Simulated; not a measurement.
CmC (PtS-type structure)

Method: PBEsol, scalar-relativistic; collinear spin; PAW, 420 eV, 8×8×6 k-mesh, Gaussian smearing of 0.05 eV. The datasets are the program's generated set soft_2.

```
CELL_PARAMETERS angstrom
3.59635 0.00000 0.00000
0.00000 3.59635 0.00000
0.00000 0.00000 5.94688
ATOMIC_POSITIONS crystal
Cm 0.00000 0.50000 0.00000
Cm 0.50000 0.00000 0.50000
C 0.00000 0.00000 0.25000
C 0.00000 0.00000 0.75000
```

The start was a prototype's sites filled with these elements, not a measured cell.

Magnetic state: ferromagnetic, site spin moments Cm 5.77; C -0.42 μB.

The pressure at this geometry is -3.1 GPa.

**Question.** Which orbitals carry the states at the Fermi level, and how many states are there?

**Answer.** Within 0.1 eV of it: C 2p 35 %, Cm 6d 33 %, Cm 5f 25 % (shares among the projected shells; no valence p shell of Cm is among them). The density of states at the Fermi level is about 3.3 states/eV per cell, averaged over 0.3 eV.

Density of states (tetrahedra, averaged over 0.3 eV; states/eV per cell of 4 atoms; energy in eV from the Fermi level; projections on Löwdin-orthogonalised atomic orbitals, summed over sites):

| E | total | Cm 5f up | Cm 5f down | C 2p | Cm 6d up | Cm 6d down |
| --- | --- | --- | --- | --- | --- | --- |
| -7.60 | 2.1 | 0.0 | 0.0 | 0.0 | 0.2 | 0.2 |
| -7.30 | 1.9 | 0.1 | 0.0 | 0.0 | 0.2 | 0.1 |
| -7.00 | 1.0 | 0.0 | 0.0 | 0.0 | 0.1 | 0.0 |
| -6.70 | 0.4 | 0.0 | 0.0 | 0.0 | 0.0 | 0.0 |
| -6.40 | 0.1 | 0.0 | 0.0 | 0.0 | 0.0 | 0.0 |
| -6.10 | 0.0 | 0.0 | 0.0 | 0.0 | 0.0 | 0.0 |
| -5.80 | 0.0 | 0.0 | 0.0 | 0.0 | 0.0 | 0.0 |
| -5.50 | 0.0 | 0.0 | 0.0 | 0.0 | 0.0 | 0.0 |
| -5.20 | 0.0 | 0.0 | 0.0 | 0.0 | 0.0 | 0.0 |
| -4.90 | 0.0 | 0.0 | 0.0 | 0.0 | 0.0 | 0.0 |
| -4.60 | 0.0 | 0.0 | 0.0 | 0.0 | 0.0 | 0.0 |
| -4.30 | 0.0 | 0.0 | 0.0 | 0.0 | 0.0 | 0.0 |
| -4.00 | 0.1 | 0.0 | 0.0 | 0.0 | 0.0 | 0.0 |
| -3.70 | 0.2 | 0.0 | 0.0 | 0.1 | 0.0 | 0.0 |
| -3.40 | 0.6 | 0.1 | 0.0 | 0.3 | 0.2 | 0.0 |
| -3.10 | 2.7 | 0.5 | 0.0 | 1.1 | 0.6 | 0.2 |
| -2.80 | 3.6 | 0.8 | 0.1 | 1.6 | 0.3 | 0.5 |
| -2.50 | 3.1 | 1.1 | 0.1 | 1.2 | 0.2 | 0.3 |
| -2.20 | 12.4 | 8.2 | 0.1 | 2.6 | 0.9 | 0.3 |
| -1.90 | 10.2 | 7.8 | 0.1 | 1.3 | 0.3 | 0.5 |
| -1.60 | 23.5 | 20.4 | 0.2 | 1.6 | 0.4 | 0.7 |
| -1.30 | 5.7 | 2.8 | 0.2 | 1.3 | 0.7 | 0.4 |
| -1.00 | 5.0 | 1.4 | 0.3 | 1.7 | 0.7 | 0.5 |
| -0.70 | 5.1 | 0.8 | 0.6 | 2.0 | 0.8 | 0.5 |
| -0.40 | 4.6 | 0.4 | 0.9 | 1.9 | 0.7 | 0.3 |
| -0.10 | 3.8 | 0.3 | 0.7 | 1.5 | 0.8 | 0.1 |
| 0.20 | 1.6 | 0.2 | 0.1 | 0.4 | 0.7 | 0.1 |
| 0.50 | 1.2 | 0.1 | 0.1 | 0.3 | 0.3 | 0.1 |
| 0.80 | 1.0 | 0.1 | 0.1 | 0.2 | 0.2 | 0.3 |
| 1.10 | 2.2 | 0.1 | 0.5 | 0.3 | 0.3 | 0.6 |
| 1.40 | 8.0 | 0.2 | 5.1 | 0.6 | 0.6 | 1.1 |
| 1.70 | 15.2 | 0.2 | 12.8 | 0.7 | 0.6 | 0.6 |
| 2.00 | 16.1 | 0.2 | 14.0 | 0.8 | 0.6 | 0.4 |
| 2.30 | 6.1 | 0.1 | 4.0 | 0.7 | 0.5 | 0.4 |
| 2.60 | 3.0 | 0.1 | 1.1 | 0.8 | 0.5 | 0.2 |
| 2.90 | 1.8 | 0.0 | 0.7 | 0.3 | 0.4 | 0.3 |
| 3.20 | 2.9 | 0.0 | 1.3 | 0.5 | 0.4 | 0.5 |
| 3.50 | 2.7 | 0.0 | 1.1 | 0.6 | 0.3 | 0.5 |
| 3.80 | 2.2 | 0.0 | 0.8 | 0.5 | 0.2 | 0.5 |
| 4.10 | 1.9 | 0.0 | 0.2 | 0.3 | 0.7 | 0.5 |
| 4.40 | 2.2 | 0.0 | 0.1 | 0.4 | 1.0 | 0.4 |
| 4.70 | 2.3 | 0.0 | 0.1 | 0.5 | 1.1 | 0.3 |

Without a U the 5f levels of Cm lie too near the Fermi level, so their share of the states there, and what hangs on it, is overstated. No spin–orbit coupling, a notable omission for heavy elements. The run wasn't fully tested for a lower electronic state. Site moments are of spin, integrated over atomic spheres. No antiparallel order was tried.

Cost: the run behind this (4 atoms in its input, 2 SCF iterations) needed 17 s of wall time on 4 threads (processor not recorded). The program was a development build.
